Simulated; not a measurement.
A: Li$_{5}$SbO$_{5}$ (space group C2/m), a = 9.673 Å, b = 4.029 Å, c = 5.800 Å, α = γ = 90.00°, β = 108.95°
B: PdCl₂ (space group Pnnm), a = 3.8116 Å, b = 11.3092 Å, c = 3.3610 Å, α = 90.00°, β = 90.00°, γ = 90.00°
C: YF3 (space group Pnma), a = 6.330 Å, b = 6.839 Å, c = 4.369 Å, α = β = γ = 90.00°

Scan: energy against volume (even scaling of the relaxed cell, symmetry kept). One method and one kind of scan serve all of them; meshes and ranges differ. All were relaxed with their symmetry unable to fall. PdCl2 is run without spin polarisation and with no Hubbard U. Spin-orbit coupling is left out. The relaxation of PdCl2 began in P2/m and ended in this group. YF3 is run without spin polarisation.

### Question
Order them by bulk modulus at fixed cell shape (fitted) (highest first) at the level PBEsol (plane waves to 420 eV, PAW, scalar-relativistic).

### Answer
C (122 GPa), A (97.9 GPa), B (16.5 GPa)

(Under strain, the slope of the energy per volume gives the stress and its curvature an elastic modulus.)
